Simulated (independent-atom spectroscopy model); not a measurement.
## Simulated characterisation of TiO₂

Density 4.23 g/cm³ (nominal value); formula mass 79.9 g/mol; mass fractions Ti 59.9 %, O 40.1 %.

**Photoelectron survey.** Simulated without chemical shifts from Dirac-Slater cross sections, dipole angular factors and TPP-2M paths; analyser transmission is flat. The TPP-2M gap parameter is 3 eV. Listed are full shells bound by more than 14 eV, with kinetic energy above 150 eV and area above 1 % of the strongest (a doublet is listed only if both partners pass the cuts on binding and kinetic energy, and then whole if its stronger partner passes 1 %); Auger lines and the 2s levels of N, O and F are left out, and shallow levels are bands in real solids.

Conditions: photon energy 1486.7 eV, 60° between source and analyser.

```tsv
binding energy (eV)	assignment	relative intensity
32.6	Ti 3p	18.4
58.7	Ti 3s	11.0
453.8	Ti 2p3/2	89.7
460.2	Ti 2p1/2	46.1
532.0	O 1s	100.0
560.9	Ti 2s	55.0
```

**Photon attenuation.** Calculated by the mixture rule from the Elam, Ravel and Sieber tables (narrow beam).

```
hν (keV)  μ/ρ (cm²/g)  half-value layer (mm)  photo (%)  coherent (%)  incoherent (%)
    9.97        69.31                 0.0236       98.9           0.9             0.2
      10        68.73                 0.0238       98.9           1.0             0.2
      50       0.8129                   2.02       73.9           8.1            18.0
   59.54       0.5446                   3.01       64.4           9.0            26.6
     112       0.1978                   8.28       24.8           8.0            67.3
   122.1       0.1815                   9.03       20.6           7.4            72.0
   140.5       0.1610                   10.2       15.0           6.4            78.6
     226       0.1204                   13.6        4.6           3.5            91.9
     300       0.1054                   15.6        2.3           2.3            95.5
   661.7      0.07405                   22.1        0.4           0.7            98.9
```

**Electron-excited X-ray lines.** Line intensities are computed for a thin foil, without absorption or detector efficiency. Only a fixed set of main lines is modelled (Kα, Kβ; from Sc Lℓ, Lη, Lα, Lβ1-4,6,15, Lγ1-3; from Gd Mα and Mβ, which are rough), and Siegbahn partners within 80 eV are merged at their weighted mean. Lines under 0.5 % are left out.

Conditions: 120 keV beam, spectrum up to 10 keV.

Peaks as energy (keV) (assignment, relative intensity): 0.395 (Ti Lℓ, 9.1), 0.401 (Ti Lη, 3.2), 0.452 (Ti Lα1,2, 22.2), 0.458 (Ti Lβ1, 8.2), 0.525 (O Kα1,2, 100.0), 0.529 (Ti Lβ3,4, 3.1), 4.509 (Ti Kα1,2, 94.4), 4.932 (Ti Kβ1,3, 12.3).

**X-ray optical constants.** With n = 1 − δ + iβ, δ and β are computed by summing Henke factors over the formula unit; they are rough near edges. The attenuation length counts photoabsorption alone, and no critical angle is given where β exceeds 0.3 δ.

| hν (eV) | δ | β | attenuation length (μm) | critical angle (°) |
| --- | --- | --- | --- | --- |
| 61 | 1.472e-01 | 7.310e-02 | 0.0221 | – |
| 66.9 | 1.160e-01 | 5.029e-02 | 0.0293 | – |
| 91.84 | 5.797e-02 | 2.233e-02 | 0.0481 | – |
| 929.7 | 9.468e-04 | 2.868e-04 | 0.370 | – |
| 1253.6 | 5.374e-04 | 9.954e-05 | 0.791 | 1.88 |
| 1320 | 4.855e-04 | 8.268e-05 | 0.904 | 1.79 |
| 1486.7 | 3.831e-04 | 5.386e-05 | 1.23 | 1.59 |
| 2293.2 | 1.589e-04 | 1.086e-05 | 3.96 | 1.02 |
| 8047.8 | 1.301e-05 | 6.568e-07 | 18.7 | 0.292 |
| 9251.7 | 9.872e-06 | 3.888e-07 | 27.4 | 0.255 |
| 9370 | 9.626e-06 | 3.706e-07 | 28.4 | 0.251 |

The total electron density is 1.21 per Å³.
